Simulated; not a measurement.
Ga(CH3)3 on a (001) slab of MoS$_{2}$ (R3m (No. 160)), 3 planes, outer planes S (top) and S (bottom), 1 a cell of 77.5 Å², relaxed and still whole (its atoms last):

```xyz
40
Lattice="9.4588 0.0000 0.0000 -4.7294 8.1916 0.0000 0.0000 0.0000 26.1521" Properties=species:S:1:pos:R:3 pbc="T T T"
S     3.1529    1.8204    8.0000
S     1.5765    4.5509    8.0000
S     0.0000    7.2814    8.0000
S     6.3059    1.8204    8.0000
S     4.7294    4.5509    8.0000
S     3.1529    7.2814    8.0000
S     0.0000    1.8204    8.0000
S    -1.5765    4.5509    8.0000
S    -3.1529    7.2814    8.0000
Mo    1.5768    0.9104    9.5687
Mo    0.0001    3.6407    9.5688
Mo   -1.5762    6.3713    9.5674
Mo    4.7295    0.9105    9.5689
Mo    3.1528    3.6415    9.5675
Mo    1.5764    6.3705    9.5648
Mo    7.8819    0.9100    9.5683
Mo    6.3059    3.6409    9.5689
Mo    4.7290    6.3720    9.5690
S     3.1530    1.8231   11.1340
S     1.5767    4.5517   11.1366
S     0.0029    7.2796   11.1325
S     6.3058    1.8201   11.1379
S     4.7291    4.5517   11.1375
S     3.1479    7.2805   11.1319
S     0.0002    1.8199   11.1375
S    -1.5764    4.5519   11.1374
S    -3.1509    7.2813   11.1348
Ga   -3.0324    7.2693   15.2747
C    -2.7447    6.2002   16.9132
H    -2.0959    5.3405   16.6858
H    -2.2264    6.7964   17.6776
H    -3.6814    5.8173   17.3373
C    -4.7967    7.2614   14.3849
H    -5.6213    7.1740   15.1045
H    -4.9498    8.1556   13.7683
H    -4.8529    6.3874   13.7175
C    -1.5258    8.2944   14.5115
H    -1.8683    9.2103   14.0153
H    -0.7737    8.5513   15.2677
H    -1.0276    7.6806   13.7465
```

These are results of DFT PBE+D3(BJ), scalar-relativistic, plane waves, PAW, not measurements. Settings: cutoff 420 eV, Γ-centred mesh 2×2×1 on the computed 40-atom cell, Gaussian smearing of 0.05 eV; no spin polarisation. A dipole correction removes the field between periodic images along c.

It binds with 0.38 eV a molecule against the clean slab and the free molecule (no zero-point or thermal terms); its shortest contact is H–S 2.84 Å. Take first-order desorption with no barrier to adsorption, no reaction on the face and an assumed prefactor of 10^13 s⁻¹.

Question: How long does a molecule stay at 573 K?

Answer: τ = ν⁻¹·exp(E/k_BT) with k_BT = 0.0494 eV: E/k_BT = 7.7, so τ ≈ 2×10^-10 s. At about one hit a site a second (10⁻⁶ mbar) the coverage is near τ × 1 s⁻¹, so a layer needs more than atmospheric pressure.

Question: Where does its peak lie in a desorption experiment heated at 1 K/s?

Answer: The peak obeys E/(k_B·T_p²) = (ν/β)·exp(−E/k_BT_p). Solving gives T_p ≈ 140 K (E/k_BT_p = 31.4). An error of 0.1 eV in E moves it by about 37 K, and larger molecules have larger prefactors, which lowers it.

Question: Is this physisorption or chemisorption?

Answer: The tightest contact, Ga–S 4.14 Å, is 1.82 times the sum of covalent radii, and deformation and lateral interaction add up to 0.00 eV; under 0.01 e cross the plane between them. This is physisorption.

Wall time of the runs, where recorded: PBE+D3(BJ) single point (3 runs, 13 to 40 atoms), 3.4 to 23 s each on 8 threads of Arm Neoverse V1; PBE+D3(BJ) cell relaxation (3 atoms), 31 s on one thread of Intel Xeon 6975P-C (Granite Rapids); PBE+D3(BJ) relaxation (4 runs, 13 to 40 atoms), 14 s to 10 min each on 4 to 8 threads of Arm Neoverse V1. Launch command of the longest: `dft run input.yaml --threads 8 --pin off --max-ram 20480MiB --backend cpu --events-out ev --progress --plain --runs-dir out`. Each time covers all that its run computed. The hosts were shared, and the program was a development build.
